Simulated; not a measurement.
Here is the system:

SrZrO3:
```cif
data_O18Sr6Zr6
_chemical_formula_sum 'Sr6 Zr6 O18'
_space_group_name_H-M_alt 'R3c :H'
_space_group_IT_number 161
_space_group_name_Hall 'R 3 -2"c'
_cell_length_a 5.80559
_cell_length_b 5.80559
_cell_length_c 14.12710
_cell_angle_alpha 90.000
_cell_angle_beta 90.000
_cell_angle_gamma 120.000
loop_
_atom_site_label
_atom_site_type_symbol
_atom_site_symmetry_multiplicity
_atom_site_Wyckoff_symbol
_atom_site_fract_x
_atom_site_fract_y
_atom_site_fract_z
_atom_site_occupancy
Sr1 Sr 6 a 0.00000 0.00000 0.26698 1
Zr1 Zr 6 a 0.00000 0.00000 0.01163 1
O1 O 18 b 0.09871 0.33755 0.09056 1
```
(The calculation used a cell of 10 atoms; values per cell refer to that cell.)

This is the PBEsol-relaxed structure.

### Question
All from PBEsol in a plane-wave PAW code, unless another level is named. Predict the magnitude of the largest static χ(2) component (electronic, ions clamped).

### Answer
4.6 pm/V.

### Question
Give the static dielectric constant ε0 (ions relaxed, cell fixed).

### Answer
42.3 (xx = yy), 149 (zz).

### Question
What about the Born charges (a third of the trace)?

### Answer
Sr +2.50, Zr +5.92, O -2.81 e.

The start of the workflow was typed in or built on a structure type; neither database checked (COD, Materials Project) lists it. COD files the formula under space group No. 62, 63, 221, so this cell is another polymorph or a model. Whether it is the stable phase at ambient conditions was not checked. Symmetry was held in the PBEsol relaxation; phonons on a q-mesh show no instability. No spin polarisation was allowed. Scalar-relativistic: spin–orbit coupling is off unless named, which matters more the heavier the elements.

Potentials: the earlier of the program's two PAW sets. The files were generated under PBE; for other functionals the program regenerates the frozen cores, and for LDA and PBEsol the local potential too.
